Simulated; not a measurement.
## fluorite-structured CmSi2

Computed with an electronic-structure code (plane waves, PAW, 420 eV cutoff): PBEsol, scalar-relativistic, collinear spin, 8×8×8 k-mesh, Gaussian smearing of 0.05 eV. The datasets are the program's generated set soft_2.

```xyz
3
Lattice="0.0000 3.2033 3.2033 3.2033 0.0000 3.2033 3.2033 3.2033 0.0000" Properties=species:S:1:pos:R:3 pbc="T T T"
Cm    0.0000    0.0000    0.0000
Si    1.6017    1.6017    1.6017
Si    4.8050    4.8050    4.8050
```

This is a trial structure; measured cells of the compound in the Crystallography Open Database are in space group I41/amd.

Magnetic state: ferromagnetic, site spin moments Cm 6.14; Si -0.09 μB.

The cell above was scaled in volume, its shape and atoms being fixed by the lattice's symmetry. Energies are counted from the cell above.

| V (Å³/atom) | ΔE (meV/atom) | P from the stress (GPa) |
| --- | --- | --- |
| 21.037 | 7.30 | 2.77 |
| 21.475 | 1.74 | 1.32 |
| 21.913 | 0.00 | 0.00 |
| 22.351 | 1.65 | -1.19 |
| 22.790 | 6.41 | -2.28 |

Problem. Do the energies and the pressures agree? Compare −ΔE/ΔV between neighbouring points (1 meV/Å³ = 0.1602 GPa) with the mean of their pressures.

Solution. 
```
interval (Å³/atom)  −ΔE/ΔV (GPa)  mean P (GPa)
    21.04 to 21.47           2.0           2.0
    21.47 to 21.91           0.6           0.7
    21.91 to 22.35          -0.6          -0.6
    22.35 to 22.79          -1.7          -1.7
```
They differ by 0.02 GPa at most.

Problem. What do the two routes give for V0, B0 and B0′?

Solution. A third-order Birch–Murnaghan fit of the energies: V0 = 21.91 Å³/atom, B0 = 63 GPa, B0′ = 4.2. A polynomial of P in ln V, with B = −dP/d ln V at P = 0: V0 = 21.91 Å³/atom, B0 = 63 GPa, B0′ = 3.8. B0′ isn't converged to its last digit.

The largest spin moment goes from 6.07 to 6.20 μB along the curve.

B0·V0 = 62.5 GPa × 21.91 Å³ = 8.55 eV/atom sets the scale: near the minimum ΔE ≈ ½ B0 V0 x², with x = V/V0 − 1, and a pressure of 0.6 GPa squeezes the volume by about 1 %. At the ends of the curve: x = −4.0 % predicts 6.8 meV/atom and the run gives 7.3; x = +4.0 % predicts 6.9 meV/atom and the run gives 6.4. The curve is steeper than the parabola on the compressed side and flatter on the expanded side: the bulk modulus rises with pressure.

The site moment grows with the volume while the cell's moment hardly changes: with less mixing between neighbours the spin density draws onto the magnetic atoms.

Without a U the 5f levels of Cm lie too near the Fermi level, so their share of the states there, and what hangs on it, is overstated. These numbers lack spin–orbit coupling. Site moments are of spin, integrated over atomic spheres. Only parallel moments were tried, so the real magnetic order may be another.

The open shells may stand above their lowest state. The run is a metal.

Run times: 5 of the runs behind this (inputs of 3 atoms) needed 5.2 to 10 s of wall time each (median 5.4 s), on 4 threads of Arm Neoverse N1. Launch command: `dft run input.yaml --threads 4 --pin off --max-ram 4096MiB --backend cpu --events-out ev --progress --plain --runs-dir out`. The hosts were shared with other jobs. The program was a development build.
